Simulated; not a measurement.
The relaxed structure here is a generated cell of PtSe2: the first start was made by placing the elements on the sites of a structure type, and the end was not matched to a known phase here, so it may be hypothetical. Known forms of PtSe2 include space group No. 164.

A relaxed structure of PtSe2. These are PBE (plane waves to 420 eV, PAW, scalar-relativistic) values and carry that method's errors.

```
CELL_PARAMETERS angstrom
      1.87442    -6.13671     0.00000
      1.87442     6.13671     0.00000
      0.00000     0.00000     5.40621
ATOMIC_POSITIONS crystal
  Pt 0.66538 0.33462 0.25000
  Pt 0.33462 0.66538 0.75000
  Se 0.30201 0.69799 0.25000
  Se 0.69799 0.30201 0.75000
  Se 0.03011 0.96989 0.25000
  Se 0.96989 0.03011 0.75000
```

### Question
Find the space group and the Wyckoff positions (tolerance 0.01 Å).

### Answer
Space group Cmcm (No. 63); a = 3.7488 Å, b = 12.2734 Å, c = 5.4062 Å, α = β = γ = 90.00°

```tsv
atom	site	symmetry	x	y	z
Pt	4c	m2m	0.0000	0.3346	0.2500
Se	4c	m2m	0.0000	0.6980	0.2500
Se	4c	m2m	0.0000	0.0301	0.7500
```

### Question
Give the shortest distances between elements (the closest pairs, up to four, under 3.6 Å).

### Answer
Pt–Se 2.50 Å; Se–Se 2.80 Å.

```yaml
volume_per_atom: 20.73 Å³
band_gap: zero (metallic)
Density of states at the Fermi level: about 0.47 states/eV/atom (0.05 eV Fermi–Dirac broadening, 11×11×7 k-mesh)
```

No spin polarisation in the result.

The run could not lose the symmetry of its start, so the end can be a saddle point.
